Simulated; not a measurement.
Hf$_{2}$S (space group P6_3/mmc)

```
Hf2S
1.0
    3.34533     0.00000     0.00000
   -1.67266     2.89714     0.00000
    0.00000     0.00000    11.67115
Hf S
4 2
Direct
  0.66667   0.33333   0.89876
  0.33333   0.66667   0.10124
  0.33333   0.66667   0.39876
  0.66667   0.33333   0.60124
  0.00000   0.00000   0.75000
  0.00000   0.00000   0.25000
```

The slice is a (0001) plane (indices of the conventional cell) through the point (0.000, 0.000, 0.250) (fractional), spanned by u = [110] and v = [1 -1 0] in vectors of this cell: u (3.35 Å) and v (5.79 Å, at 90° to u). It covers one period; positions are fractions (u, v).

Calculation: PBEsol (plane waves to 420 eV, PAW, scalar-relativistic). k mesh 16×16×4. Inside the PAW spheres the values are not all-electron values, and peaks at nuclei hang on which shells count as valence. Hf2S is run without spin polarisation. Hf2S was relaxed with its symmetry unable to fall. Spin-orbit coupling is left out, though Hf is heavy. This structure of Hf2S comes from the Materials Project and wasn't matched to a measured cell, so whether it has been observed is unchecked.

Question: Predict the map of the electrostatic potential energy of an electron, from the cell's mean on the slice.

Answer: 
```
|xxxxxxxxxxxx2255777777775522xxxxxxxxxx|
|xxxxxxxxxxxx3355667777665533xxxxxxxxxx|
|xxxxxxxxxx00446666666666664400xxxxxxxx|
|xxxxxxxx003355666666666666553300xxxxxx|
|xxxxxx1144556666666666666666554411xxxx|
|33334455667777666666666666777766554433|
|77777777777777776666666677777777777777|
|88888888888877776666666677778888888888|
|99999999888877665555555566778888999999|
|99999999887766443322223344667788999999|
|9999998877553300xxxxxxxx00335577889999|
|999999886622xxxxxxxxxxxxxxxx2266889999|
|9999886633xxxxxxxxxxxxxxxxxxxx33668899|
|9988775511xxxxxxxxxxxxxxxxxxxx11557788|
|88887744xxxxxxxxxxxxxxxxxxxxxxxx447788|
|88776644xxxxxxxxxxxxxxxxxxxxxxxx446677|
|77776644xxxxxxxxxxxxxxxxxxxxxxxx446677|
|7777664400xxxxxxxxxxxxxxxxxxxx00446677|
|6666665533xxxxxxxxxxxxxxxxxxxx33556666|
|666666664422xxxxxxxxxxxxxxxx2244666666|
|6666666666553300xxxxxxxx00335566666666|
|66666677776666553333333355666677776666|
|66666677777777777777777777777777776666|
|66666677778888888888888888888877776666|
|55556666778888999999999999888877666655|
|22223355667788999999999999887766553322|
|xxxxxx1144668899999999999988664411xxxx|
|xxxxxxxx004477889999999988774400xxxxxx|
|xxxxxxxxxx11557799999999775511xxxxxxxx|
|xxxxxxxxxxxx3377889999887733xxxxxxxxxx|
|xxxxxxxxxxxx2266888888886622xxxxxxxxxx|
|xxxxxxxxxxxx1155778888775511xxxxxxxxxx|
```
Scale: ten equal steps from 2.03 (start of '0') to 10.62 (end of '9'), in the order '0123456789'. Values: electrostatic potential energy of an electron, from the cell's mean, in eV. The map has 19 points along u (two characters each, u = 0 at the left) and 32 along v (v = 0 in the bottom row). Points within 1 Å of a nucleus are blanked (x), as the pseudised field means little there. The zero, the cell's mean, hangs on the PAW cores.
